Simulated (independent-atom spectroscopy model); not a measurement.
Angle-resolved photoemission from 6.6 nm Au on MgO

Calculated: angle-resolved photoelectron peak ratio of a uniform film on a substrate, with effective attenuation lengths from TPP-2M inelastic mean free paths (nominal band gaps) corrected for elastic scattering by the single-scattering albedo, Dirac-Hartree-Slater cross sections, magic-angle geometry in the dipole approximation. Angles are from the surface normal. Film Au (17.94 g/cm³) on MgO (3.58 g/cm³), photon energy 5414.7 eV, peaks Au 3d5/2 (film) and Mg 1s (substrate).

Attenuation lengths: 2.53 nm for the film peak in the film, 3.14 nm for the substrate peak in the film and 7.19 nm in the substrate.

The ratio is R = R∞·[1 − exp(−d/(L_f cos θ))]/exp(−d/(L_s cos θ)), with L_f and L_s the first two lengths and R∞ = 3.339 the ratio of the bulk signals, which holds the third.

| emission angle (°) | film/substrate ratio |
| --- | --- |
| 0 | 25.2 |
| 10 | 26.1 |
| 20 | 29.2 |
| 30 | 35.8 |
| 40 | 50.0 |
| 45 | 63.4 |
| 50 | 85.9 |
| 55 | 128 |
